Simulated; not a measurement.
# SrTiO2: competing structures

Computed with DFT PBE, scalar-relativistic, plane waves, PAW. All cells share a 420 eV cutoff and Γ-centred k meshes spaced at most about 0.3 Å⁻¹ (about 0.25 or finer for metals, 2π included). Spin is collinear in cells that carry moments; the others ran without spin or lost their moments.

Energies over the elements count from the elements' standard structures at the same level (O₂ as a molecule), with no fitted energy shifts.

These are static total energies at zero pressure. The comparison covers the computed candidates alone. The k mesh leaves some 4 meV/atom of noise in the energy of each metallic cell. In such compounds of Ti a zero gap at this level may well be an artefact, since no Hubbard U is applied. Another magnetic order may lie lower.

Invented guesses were relaxed alike, and ends that match in structure, energy and magnetic state were merged. ΔE counts from the first row. Coordination counts O atoms around Sr and Ti (those within 1.25 times the shortest such distance or 1.15 times the sum of covalent radii; the shortest distance is added where it is long for a bond). The ends were matched against large subsets of the Crystallography Open Database and the Materials Project, so a missing match doesn't prove that a structure is unreported.

```tsv
#	reached from	type and space group	atoms	Å³/atom	coordination	ΔE (meV/atom)	gap on mesh (eV)	moments	in databases
1	TlAgO2 type (P6_3/mmc)	P6_3/mmc (No. 194)	8	18.5	Sr 6, Ti 2	0	0.00	none	no match
2	CrAuO2 type (P6_3/mmc)	P6_3/mmc (No. 194)	8	15.6	Sr 2, Ti 6	265	0.00	parallel, 0.5 μB	no match
3	CaCdO2 type (P4/mmm)	P4/mmm (No. 123)	4	13.9	Sr 6, Ti 6	265	0.00	parallel, 1.2 μB	no match
4	GdAgSn2 type (P4/mmm)	P4/mmm (No. 123)	4	12.6	Sr 8, Ti 8	646	0.00	parallel, 1.0 μB	no match
5	random cell	P6/mmm (No. 191)	4	30.1	Sr 6, Ti 12 from 4.7 Å	2615	0.00	parallel, 2.4 μB	no match
```

The lowest: Space group P6_3/mmc (No. 194), hexagonal, a = 3.695 Å, c = 12.528 Å. Around Sr lie 6 O at 2.50 Å, 6 Sr at 3.69 Å and 6 Ti at 3.79 Å; Ti is surrounded by 2 O at 1.83 Å, 6 Ti at 3.69 Å and 6 Sr at 3.79 Å; O has 1 Ti at 1.83 Å and 3 Sr at 2.50 Å. Its energy over the elements is −2.35 eV/atom. It lies below the elements, which doesn't yet make it stable against other compounds or structures. An observed structure of this formula, if there is one, may be missing.

```cif
data_structure
_symmetry_space_group_name_H-M 'P 1'
_symmetry_Int_Tables_number 1
_cell_length_a 3.6949
_cell_length_b 3.6949
_cell_length_c 12.5284
_cell_angle_alpha 90.000
_cell_angle_beta 90.000
_cell_angle_gamma 120.000
_cell_volume 148.13
loop_
_atom_site_label
_atom_site_type_symbol
_atom_site_fract_x
_atom_site_fract_y
_atom_site_fract_z
_atom_site_occupancy
Sr1 Sr 0.00000 0.00000 0.00000 1
Sr2 Sr 0.00000 0.00000 0.50000 1
Ti1 Ti 0.66667 0.33333 0.75000 1
Ti2 Ti 0.33333 0.66667 0.25000 1
O1 O 0.33333 0.66667 0.39594 1
O2 O 0.33333 0.66667 0.10406 1
O3 O 0.66667 0.33333 0.60406 1
O4 O 0.66667 0.33333 0.89594 1
```

The second: Space group P6_3/mmc (No. 194), hexagonal, a = 3.301 Å, c = 13.225 Å. Around Sr lie 2 O at 2.39 Å, 6 Sr at 3.30 Å and 6 Ti at 3.82 Å; Ti has 6 O at 2.11 Å, 6 Ti at 3.30 Å and 6 Sr at 3.82 Å; around O lie 3 Ti at 2.11 Å, 1 Sr at 2.39 Å and 3 O at 2.64 Å. Counting O atoms around Sr and Ti, the first has Sr 6, Ti 2 and the second has Sr 2, Ti 6. Cells relaxed within their symmetry can be saddle points.

```cif
data_structure
_symmetry_space_group_name_H-M 'P6_3/mmc'
_symmetry_Int_Tables_number 194
_cell_length_a 3.3007
_cell_length_b 3.3007
_cell_length_c 13.2252
_cell_angle_alpha 90.000
_cell_angle_beta 90.000
_cell_angle_gamma 120.000
_cell_volume 124.78
loop_
_atom_site_label
_atom_site_type_symbol
_atom_site_symmetry_multiplicity
_atom_site_Wyckoff_symbol
_atom_site_fract_x
_atom_site_fract_y
_atom_site_fract_z
_atom_site_occupancy
Sr1 Sr 2 c 0.66667 0.33333 0.75000 1
Ti1 Ti 2 a 0.00000 0.00000 0.00000 1
O1 O 4 f 0.33333 0.66667 0.43085 1
```

Some structure types and database cells were kept out of the candidates from the start, so a known form may be missing.
